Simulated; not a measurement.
MgRh:
```
MgRh
1.0
    3.12233     0.00000     0.00000
    0.00000     3.12233     0.00000
    0.00000     0.00000     3.12233
Rh Mg
1 1
Direct
  0.50000   0.50000   0.50000
  0.00000   0.00000   0.00000
```

Relaxed with PBE. Special points in fractions of this cell's reciprocal vectors: Γ (0.000, 0.000, 0.000); X (0.000, 0.500, 0.000); M (0.500, 0.500, 0.000); R (0.500, 0.500, 0.500).

Task: List the band energies nearest the Fermi level at these points for the unnamed program at the PBE level (PAW).

Result: In eV from the Fermi level; about four levels below and three above (degenerate sets whole), none deeper than 8.9 eV; points with the same levels are listed once.

| k | below | above |
|---|---|---|
| Γ | -2.78 -2.78 -0.18 -0.18 -0.18 | 8.22 8.22 8.22 |
| X | -2.30 -1.19 -1.19 -0.05 | 1.66 9.22 11.64 11.64 |
| M | -3.74 -2.42 -1.03 -1.03 | 0.68 0.72 0.72 |
| R | -3.00 -3.00 -3.00 | 0.73 0.73 4.57 4.57 4.57 |

Space group Pm-3m (CsCl type). The workflow started from an entry of the Crystallography Open Database (COD). Its standing as an ambient phase is unchecked. The cell was relaxed with PBE under the symmetry of its start; whether a distortion lowers the energy is not shown. No spin polarisation was allowed. Spin–orbit coupling is left out wherever it is not named.

Potentials: the later of the program's two PAW sets.
